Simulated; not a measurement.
Co$_{3}$W:
```
Co3W
1.0
    5.04594     0.00000     0.00000
   -2.52297     4.36992     0.00000
    0.00000     0.00000     4.04463
Co W
6 2
Direct
  0.83827   0.67654   0.25000
  0.16173   0.32346   0.75000
  0.16173   0.83827   0.75000
  0.83827   0.16173   0.25000
  0.32346   0.16173   0.25000
  0.67654   0.83827   0.75000
  0.33333   0.66667   0.25000
  0.66667   0.33333   0.75000
```
The run started spin-polarised and ended ferrimagnetic, with the W moments opposite to those of Co.

Relaxed with PBEsol.

Which orbitals make up the states near the Fermi level in PBEsol in a plane-wave PAW code?

Within 0.5 eV of the Fermi level: Co 3d 86 %, W 5d 8 %. Projections are on Löwdin-orthogonalised atomic valence shells; empty p or d shells of many metals are not among them.

Tabulate the density of states.

States/eV per cell of 8 atoms, in 0.25 eV bins, energy from the Fermi level.

| E (eV) | total | Co 3d | W 5d | Co 4s |
|---|---|---|---|---|
| -7.85 | 0.74 | 0.01 | 0.02 | 0.44 |
| -7.60 | 0.89 | 0.02 | 0.04 | 0.51 |
| -7.35 | 0.89 | 0.03 | 0.05 | 0.50 |
| -7.10 | 0.90 | 0.04 | 0.06 | 0.50 |
| -6.85 | 1.15 | 0.07 | 0.09 | 0.65 |
| -6.60 | 1.37 | 0.11 | 0.15 | 0.73 |
| -6.35 | 1.68 | 0.17 | 0.24 | 0.83 |
| -6.10 | 2.30 | 0.31 | 0.44 | 0.98 |
| -5.85 | 3.32 | 0.79 | 0.86 | 1.06 |
| -5.60 | 4.32 | 1.53 | 1.46 | 0.98 |
| -5.35 | 5.76 | 2.05 | 2.03 | 1.30 |
| -5.10 | 6.85 | 2.84 | 2.31 | 1.33 |
| -4.85 | 6.44 | 2.94 | 2.23 | 1.04 |
| -4.60 | 7.90 | 4.38 | 2.40 | 0.73 |
| -4.35 | 9.16 | 5.62 | 2.28 | 0.67 |
| -4.10 | 8.94 | 5.50 | 2.37 | 0.47 |
| -3.85 | 7.37 | 4.74 | 1.93 | 0.37 |
| -3.60 | 10.20 | 7.68 | 1.75 | 0.36 |
| -3.35 | 11.14 | 8.13 | 2.22 | 0.34 |
| -3.10 | 13.59 | 10.11 | 2.37 | 0.42 |
| -2.85 | 10.40 | 7.84 | 1.67 | 0.35 |
| -2.60 | 8.10 | 6.70 | 0.86 | 0.21 |
| -2.35 | 11.46 | 9.50 | 1.27 | 0.27 |
| -2.10 | 16.66 | 14.18 | 1.57 | 0.39 |
| -1.85 | 17.51 | 15.03 | 1.56 | 0.40 |
| -1.60 | 19.62 | 16.75 | 1.80 | 0.45 |
| -1.35 | 18.15 | 15.46 | 1.61 | 0.41 |
| -1.10 | 15.71 | 13.00 | 1.66 | 0.38 |
| -0.85 | 15.08 | 13.04 | 1.14 | 0.31 |
| -0.60 | 10.72 | 9.54 | 0.52 | 0.23 |
| -0.35 | 6.51 | 5.79 | 0.28 | 0.15 |
| -0.10 | 7.46 | 6.93 | 0.23 | 0.09 |
| 0.15 | 4.61 | 4.01 | 0.39 | 0.06 |
| 0.40 | 7.53 | 5.71 | 1.23 | 0.35 |
| 0.65 | 6.98 | 4.26 | 2.10 | 0.33 |
| 0.90 | 9.36 | 5.30 | 3.27 | 0.42 |
| 1.15 | 9.98 | 5.49 | 3.67 | 0.48 |
| 1.40 | 9.44 | 5.14 | 3.55 | 0.47 |
| 1.65 | 7.33 | 3.26 | 3.37 | 0.39 |
| 1.90 | 6.13 | 2.35 | 2.98 | 0.32 |
| 2.15 | 6.28 | 2.21 | 3.34 | 0.28 |
| 2.40 | 5.79 | 1.92 | 3.10 | 0.36 |
| 2.65 | 5.55 | 1.76 | 2.91 | 0.37 |
| 2.90 | 2.84 | 0.76 | 1.34 | 0.30 |
| 3.15 | 2.00 | 0.46 | 0.78 | 0.29 |
| 3.40 | 1.47 | 0.30 | 0.50 | 0.25 |
| 3.65 | 1.85 | 0.33 | 0.58 | 0.34 |
| 3.90 | 1.62 | 0.27 | 0.46 | 0.31 |
| 4.15 | 1.96 | 0.33 | 0.52 | 0.34 |
| 4.40 | 2.64 | 0.44 | 0.65 | 0.43 |
| 4.65 | 2.11 | 0.30 | 0.46 | 0.39 |

Space group P6_3/mmc. The workflow started from a Materials Project entry (that database holds measured and hypothetical structures alike); the Crystallography Open Database files this formula in space group No. 194, but the cells were not matched. Its standing as an ambient phase is unchecked. Symmetry was held in the PBEsol relaxation, as lowered by the spin order; whether a distortion lowers the energy is not shown. The final state is ferrimagnetic, the only order run, not a proven ground state. Scalar-relativistic: spin–orbit coupling is off unless named, which matters more the heavier the elements.

Potentials: the later of the program's two PAW sets.
